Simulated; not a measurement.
The relaxed structure here is a generated cell of GeMo: the first start was made by placing the elements on the sites of a structure type, and the end was not matched to a known phase here, so it may be hypothetical.

One stationary structure of GeMo. Method: r2SCAN (plane waves to 500 eV, PAW, scalar-relativistic).

```cif
data_Ge4Mo4
_chemical_formula_sum 'Mo4 Ge4'
_space_group_name_H-M_alt 'P 1'
_space_group_IT_number 1
_cell_length_a 4.97086
_cell_length_b 4.97086
_cell_length_c 4.97086
_cell_angle_alpha 90.000
_cell_angle_beta 90.000
_cell_angle_gamma 90.000
loop_
_space_group_symop_operation_xyz
  'x, y, z'
loop_
_atom_site_label
_atom_site_type_symbol
_atom_site_fract_x
_atom_site_fract_y
_atom_site_fract_z
_atom_site_occupancy
Mo1 Mo 0.13624 0.13624 0.13624 1
Mo2 Mo 0.63624 0.36376 0.86376 1
Mo3 Mo 0.86376 0.63624 0.36376 1
Mo4 Mo 0.36376 0.86376 0.63624 1
Ge1 Ge 0.84722 0.84722 0.84722 1
Ge2 Ge 0.34722 0.65278 0.15278 1
Ge3 Ge 0.15278 0.34722 0.65278 1
Ge4 Ge 0.65278 0.15278 0.34722 1
```

Determine the symmetry and give the standard cell with its independent sites.

Space group P2₁3 (No. 198); a = b = c = 4.971 Å, α = β = γ = 90.00°

```
atom  site  symmetry       x       y       z
----  ----  --------  ------  ------  ------
Mo      4a       .3.  0.1362  0.1362  0.1362
Ge      4a       .3.  0.8472  0.8472  0.8472
```

This is the AFLOW prototype AB_cP8_198_a_a (B20, as in FeSi).

Give the shortest distances between elements (the closest pairs, up to four, under 3.6 Å).

Ge–Mo 2.49 Å; Mo–Mo 3.05 Å; Ge–Ge 3.07 Å.

```json
{
 "volume_per_atom": "15.35 Å³",
 "density": "9.12 g/cm³",
 "band_gap": "no gap (metallic)",
 "Density of states at the Fermi level": "about 0.72 states/eV/atom (0.05 eV Fermi–Dirac broadening, 10×10×10 k-mesh)"
}
```

No spin polarisation in the result.

The run could not lose the symmetry of its start: the end is stationary, and may be a saddle point rather than a minimum.
